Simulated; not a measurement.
## AcSe, relaxed from a CuPt-type start to space group Fm-3m (read at 0.02 Å)

Method: r²SCAN, scalar-relativistic; no spin polarisation; PAW, 600 eV, Γ-centred 10×10×10 mesh, 0.05 eV Gaussian smearing. The datasets are the program's generated set soft_2.

```cif
data_structure
_symmetry_space_group_name_H-M 'R-3m:H'
_symmetry_Int_Tables_number 166
_cell_length_a 4.4701
_cell_length_b 4.4701
_cell_length_c 10.9239
_cell_angle_alpha 90.000
_cell_angle_beta 90.000
_cell_angle_gamma 120.000
_cell_volume 189.04
loop_
_atom_site_label
_atom_site_type_symbol
_atom_site_symmetry_multiplicity
_atom_site_Wyckoff_symbol
_atom_site_fract_x
_atom_site_fract_y
_atom_site_fract_z
_atom_site_occupancy
Ac1 Ac 3 b 0.33333 0.66667 0.16667 1
Se1 Se 3 a 0.00000 0.00000 0.00000 1
```

This is a trial structure made by placing the elements on a prototype's sites, so it needn't be the stable form.

The cell above was scaled in volume, and shape and atoms were relaxed at each volume within its symmetry. Energies are counted from the cell above.

The cell is relaxed to zero pressure at this level.

| V (Å³/atom) | ΔE (meV/atom) | P (GPa) |
| --- | --- | --- |
| 30.25 | 11.4 | 3.0 |
| 30.88 | 2.7 | 1.4 |
| 31.51 | 0.0 | 0.0 |
| 32.14 | 2.5 | -1.3 |
| 32.77 | 9.9 | -2.4 |
| 33.71 | 28.8 | -3.9 |

(1) What do the points give for the equilibrium volume, the bulk modulus and its pressure derivative (third-order Birch–Murnaghan)?

Answer:

(1) V0 = 31.51 Å³/atom, B0 = 68 GPa, B0′ = 4.4.

B0·V0 = 67.6 GPa × 31.51 Å³ = 13.30 eV/atom sets the scale: near the minimum ΔE ≈ ½ B0 V0 x², with x = V/V0 − 1, and a pressure of 0.7 GPa squeezes the volume by about 1 %. At the ends of the curve: x = −4.0 % predicts 10.6 meV/atom and the run gives 11.4; x = +7.0 % predicts 32.6 meV/atom and the run gives 28.8. Compression costs more and expansion less than the parabola says, since the crystal stiffens as it shrinks; B0′ measures that.

These numbers lack spin–orbit coupling. The cell is a metal with an odd number of electrons, and spin polarisation wasn't tried.

Wall time of the runs with 2 atoms in the input, where recorded: r2SCAN fixed-volume relaxation (5 runs), 42 to 52 s each; r2SCAN single point, 71 s. They ran on 2 threads (processor not recorded). This isn't a like-for-like benchmark. The program was a development build.
